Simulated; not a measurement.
# Relaxation: GaIr

input.yaml:

```yaml
crystal:
  lattice:
    - [2.987435, 0.0, 0.0]
    - [0.0, 2.987435, 0.0]
    - [0.0, 0.0, 2.987435]
  atoms:
    - { symbol: Ir, position: [0.5, 0.5, 0.5] }
    - { symbol: Ga, position: [0.0, 0.0, 0.0] }
  symmetry: { tolerance: 0.0003 }
kpoints:
  mp_grid: { grid: [6, 6, 6], shift: [0, 0, 0] }
magnetization:
  spin_polarized: false
scf:
  occupations: { method: cold, width: 0.15 }
hamiltonian:
  pseudopotentials: { kind: paw }
  xc: r2scan
basis:
  ecutwfc: 500
output:
  forces: true
  stress: true
  eigenvalues: true
relax:
  max_steps: 40
  cell: {}
```

The command:

```bash
dft run input.yaml --threads 1 --pin off --max-ram 2560MiB --backend cpu --events-out ev --progress --plain --runs-dir out
```

Origin of the cell: a known structure type with other elements, at an estimated volume, so it need not be a known compound.

Output (shortened):

```
Pseudopotentials: kind: paw
Pseudopotential: Ir, paw, valence charge 17, recommended cutoff 500 eV (meta_gga), Ir.paw
Pseudopotential: Ga, paw, valence charge 13, recommended cutoff 500 eV (meta_gga), Ga.paw
Functional definition: r2SCAN
  exchange = r2scan_x(k0 = k0, k1 = k1, a1 = a1)
  correlation = r2scan_c
Crystal: 2 atoms, lattice volume = 26.662 Å³
Basis set: ecut = 500 eV, 691 PW (Γ), exchange–correlation on 96×96×96 points (64 copies of the dense FFT grid, shifted against one another)
Bands: 19, of which v1, the nominal top of the filled ones, is band 15 counted from 1 (14 counted from 0)
Symmetry: 48 space group operations
Space group: Pm-3m (ITA 221), of the structure as read, at distance tolerance 9.0e-4 Å
[… 7 lines left out …]
Initial density: superposition of atomic densities (neutral atoms: chi_scale 0, normalization atom), corrected by the library's trained network
Functional: x = r2scan, c = r2scan; τ floored in thin density (d = 2e-4 eV/Å³)
SCF iter   1: F=—  HF=-15739.776994 eV  Δρ=1.28e-2  dr2=2.39e-2  dr2_τ=5.49e-2
SCF iter   2: F=—  HF=-15739.809797 eV  S|Δr|=    0.00e0  Δρ=5.41e-3  dr2=4.80e-3  dr2_τ=2.06e-3
SCF iter   3: F=—  HF=-15739.809481 eV  S|Δr|=    0.00e0  Δρ=3.09e-3  dr2=1.21e-3  dr2_τ=2.46e-4
SCF iter   4: F=—  HF=-15739.809557 eV  S|Δr|=    0.00e0  Δρ=1.64e-3  dr2=2.98e-4  dr2_τ=4.08e-5
SCF iter   5: F=—  HF=-15739.809572 eV  S|Δr|=    0.00e0  Δρ=4.66e-4  dr2=3.81e-5  dr2_τ=9.79e-7
SCF iter   6: F=—  HF=-15739.809574 eV  S|Δr|=    0.00e0  Δρ=8.25e-5  dr2=5.12e-7  dr2_τ=1.03e-7
SCF iter   7: F=-15739.809575 eV  HF=-15739.809575 eV  S|Δr|=    0.00e0  Δρ=1.10e-5  dr2=1.76e-8  dr2_τ=1.94e-9
relax step   1: F+E_penalty+E_count = -15739.809575 eV  Δ(F+E_penalty+E_count) = +0.000e0 eV  max|allowed force component| = 0.0 eV/Å  Δτ_max = 0.0000 Å  P = +10.760 GPa  Ω = 26.662 Å³  (7 SC […]
relax step   2: F+E_penalty+E_count = -15739.833635 eV  Δ(F+E_penalty+E_count) = -2.406e-2 eV  max|allowed force component| = 0.0 eV/Å  Δτ_max = 0.0000 Å  P = -5.063 GPa  Ω = 28.364 Å³  energ […]
relax step   3: F+E_penalty+E_count = -15739.843868 eV  Δ(F+E_penalty+E_count) = -1.023e-2 eV  max|allowed force component| = 0.0 eV/Å  Δτ_max = 0.0000 Å  P = -0.391 GPa  Ω = 27.796 Å³  energ […]
relax step   4: F+E_penalty+E_count = -15739.843956 eV  Δ(F+E_penalty+E_count) = -8.828e-5 eV  max|allowed force component| = 0.0 eV/Å  Δτ_max = 0.0000 Å  P = +0.016 GPa  Ω = 27.750 Å³  energ […]
relax step   5: F+E_penalty+E_count = -15739.844796 eV  Δ(F+E_penalty+E_count) = -8.401e-4 eV  max|allowed force component| = 0.0 eV/Å  Δτ_max = 0.0000 Å  P = +0.036 GPa  Ω = 27.750 Å³  stress off target by 3.65e-2 GPa […]
SCF 5 converged in 7 iterations: F = -15739.844796 eV  dr2 = 1.34e-11
basis re-selected at this cell: Δ(F+E_penalty+E_count) = -8.401e-4 eV, ΔP = +0.021 GPa vs the last step (what re-selecting the basis moved, of the pressure what is left beyond the Pulay corre […]
SCF converged after 7 iterations
Stability not checked: this state was not tested for a lower state beside it, because cold or Methfessel-Paxton smearing, or corrected tetrahedra, fill the levels in a way that the test cannot read (fill_not_monotonic; […]
Free energy (F): -15739.844796 eV
Harris-Foulkes:  -15739.844796 eV  (|F-HF|=4.73e-11)
Internal energy: -15739.846759 eV  (E = F + TS)
E sigma→0 (E₀):  -15739.845451 eV
Entropy (-TS):   0.001963 eV (0.981 meV/atom)
Fermi energy:    20.465425 eV
--- Per-component energies (eV) ---
  E_band       = -100.000589
  E_kinetic    = 743.389564
  E_local      = -2647.581258  (includes V_loc(G=0)·N_el)
  E_nonlocal   = 503.439775
  E_hartree    = 1170.523007
  E_xc         = -318.898953
  E_vxc        = -395.195425  (∫ρ·V_xc dr)
  E_paw        = -11256.468615  (= ΣΔE_a)
  E_vpaw       = -669.357845  (= ΣTr[D̂ρ^β])
  E_aug_tail   = -0.000061  (compensation charges beyond the density's cutoff)
  E_vtau       = 24.258517  (kinetic-family band-sum trace: ∫τ·v_τ [+ j·A + Jᵃ·Aᵃ] dr)
  E_ewald      = -3933.280255
  E_core_change = -0.969963  (= ΣΔE_core)
  E_smearing   = 0.001963  (= −TS)
  Σ components = -15739.844796   (vs F -15739.844796, Δ=0.00e0)
--- Forces (eV/Å), atoms counted from 1 ---
  atom   1  Ir     0.000000    -0.000000     0.000000
  atom   2  Ga     0.000000    -0.000000     0.000000
  max |Σ_I F_I| component: 0.0 eV/Å
--- Stress (GPa, compression-positive) ---
        0.036453       0.000000      -0.000000
        0.000000       0.036453       0.000000
       -0.000000       0.000000       0.036453
  P = ⅓ Tr σ = 0.0365 GPa (0.365 kbar)
--- Relaxed structure (4 steps of the walk, 4 accepted, 1 SCFs on fresh bases) ---
  F+E_penalty+E_count = -15739.844796 eV   max|allowed force component| = 0.0 eV/Å   (the final SCF, on the basis selected at the relaxed cell)
  cell:  # Å, volume = 27.7497 Å³
    - [3.027514, 0.0, 0.0]
    - [0.0, 3.027514, 0.0]
    - [0.0, 0.0, 3.027514]
  atoms:
    - { symbol: Ir, position: [0.500000, 0.500000, 0.500000] }
    - { symbol: Ga, position: [0.0, 0.0, 0.0] }
```

Caveats: no moments, though an odd count or open d shells may carry them; no spin-orbit coupling, though heavy elements are present; the k mesh is coarse if the cell is a metal; the relaxation held the start's symmetry, so the end may be a saddle point.

The run took 11 s on 1 thread of Arm Neoverse V1 (shared host), peak memory 0.36 GiB, from the program's own first density.
